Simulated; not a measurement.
**NaGaPt: balancing the decomposition**

All numbers below come from an electronic-structure code, DFT PBE, scalar-relativistic, plane waves, PAW. Settings: cutoff 420 eV, Γ-centred meshes spaced at most about 0.3 Å⁻¹, and about 0.25 Å⁻¹ or finer for metals (2π included), Gaussian smearing. No spin polarisation.

Energies over the elements count from the elements' standard structures at the same level, with no fitted energy shifts.

These are static total energies at zero pressure. These runs have no spin–orbit coupling, which can matter for Pt.

A trial structure of NaGaPt (reached from: NbSiAs type (P4/nmm); relaxed: space group P4/nmm (No. 129), a = 3.605 Å, c = 10.772 Å) has a formation energy of 0.030 eV/atom. At its composition the lowest mixture among the elements and 15 reference phases computed alike (known compounds that weren't computed, and may change it: Na7Ga13) consists of these:

```
       phase             source  ΔE_f (eV/atom)
  Na (solid)            element          -0.001
GaPt (P2_13)  Materials Project          -0.622
```

The lowest database cell of Na (-0.001) lies slightly below the reference, hence the non-zero entry.

Q: Write the balanced decomposition and find its energy per atom, per formula unit and per mole of formula units.

A: Balancing Na, Ga and Pt gives NaGaPt → Na + GaPt. The left side holds 3 atoms, and the products take 1/3 (Na) and 2/3 (GaPt) of them. The mixture therefore lies at 1/3 × (-0.001) + 2/3 × (-0.622) = -0.415 eV/atom. The reaction energy is -0.415 − (0.030) = -0.445 eV/atom. Times 3 atoms that is -1.335 eV per NaGaPt, and times 96.485 it is -129 kJ per mole of NaGaPt. Decomposition is downhill, so the trial structure is unstable against this mixture.
